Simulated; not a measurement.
A starting guess for As2Pt:

```
CELL_PARAMETERS angstrom
      5.96650     0.00000     0.00000
      0.00000     5.96650     0.00000
      0.00000     0.00000     5.96650
ATOMIC_POSITIONS crystal
  Pt 0.00000 0.00000 0.00000
  Pt 0.50000 0.00000 0.50000
  Pt 0.50000 0.50000 0.00000
  Pt 0.00000 0.50000 0.50000
  As 0.38300 0.38300 0.38300
  As 0.11700 0.61700 0.88300
  As 0.88300 0.11700 0.61700
  As 0.61700 0.88300 0.11700
  As 0.61700 0.61700 0.61700
  As 0.88300 0.38300 0.11700
  As 0.11700 0.88300 0.38300
  As 0.38300 0.11700 0.88300
```

Task: What pressure and largest force component does PBEsol (plane waves, PAW) find here?

Result: 1.1 GPa and 0.01 eV/Å.

Task: Cell and atoms are relaxed under the start's symmetry. What changes?

Result: The volume grows by 0.7 % and the energy changes by 0 meV/atom; space group Pa-3. Structure at the end of this first relaxation, on a coarse k-mesh:
```
CELL_PARAMETERS angstrom
      5.98040     0.00000     0.00000
      0.00000     5.98040     0.00000
      0.00000     0.00000     5.98040
ATOMIC_POSITIONS crystal
  Pt 0.00000 0.00000 0.00000
  Pt 0.50000 0.00000 0.50000
  Pt 0.50000 0.50000 0.00000
  Pt 0.00000 0.50000 0.50000
  As 0.38314 0.38314 0.38314
  As 0.11686 0.61686 0.88314
  As 0.88314 0.11686 0.61686
  As 0.61686 0.88314 0.11686
  As 0.61686 0.61686 0.61686
  As 0.88314 0.38314 0.11686
  As 0.11686 0.88314 0.38314
  As 0.38314 0.11686 0.88314
```

The PBEsol relaxation kept the symmetry of its start. No spin polarisation was allowed. Scalar-relativistic: spin–orbit coupling is off unless named, which matters more the heavier the elements.

Potentials: the later of the program's two PAW sets.
